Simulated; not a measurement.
# RuRhN2, first-principles data

RuRhN₂:
```
CELL_PARAMETERS angstrom
      1.37879     0.79605     6.38929
     -1.37879     0.79605     6.38929
      0.00000    -1.59209     6.38929
ATOMIC_POSITIONS crystal
  Ru 0.50000 0.50000 0.50000
  Rh 0.00000 0.00000 0.00000
  N  0.90029 0.90029 0.90029
  N  0.09971 0.09971 0.09971
```

Space group R-3m (No. 166); conventional cell a = b = 2.758 Å, c = 19.168 Å, α = β = 90.00°, γ = 120.00°.

Method: PBEsol (plane waves, PAW). The cell and atoms are relaxed at this level. Other levels are named where they apply.

Cell and energy:

| Property | Result |
|---|---|
| Volume per atom | 10.52 Å³ |
| Density | 9.16 g/cm³ |
| Formation energy from the elements (no fitted shifts) | 349 meV/atom |

Electronic structure:

| Property | Result |
|---|---|
| Electronic character | metallic (no gap) |
| Density of states at the Fermi level | 1.0 states/eV per atom (mean over ±0.08 eV) |

Magnetism:

| Item | Value |
|---|---|
| Magnetic order | nearly non-magnetic (a residual moment of 0.13 μB per cell) |

The start of the workflow was typed in or built on a structure type; neither database checked (COD, Materials Project) lists it. Whether it is the stable phase at ambient conditions was not checked. The PBEsol relaxation kept the symmetry of its start; whether a distortion lowers the energy is not shown. The workflow began spin-polarised and ended with only a small moment; whether it survives a denser k-mesh or another smearing is not shown. Its formation energy is positive at this level, so the cell may be metastable or incomplete. The references are the lowest solids computed at this level, not always the standard phases (solids in place of the gases). Spin–orbit coupling is left out wherever it is not named.

Potentials: the earlier of the program's two PAW sets. The files were generated under PBE; for other functionals the program regenerates the frozen cores, and for LDA and PBEsol the local potential too.
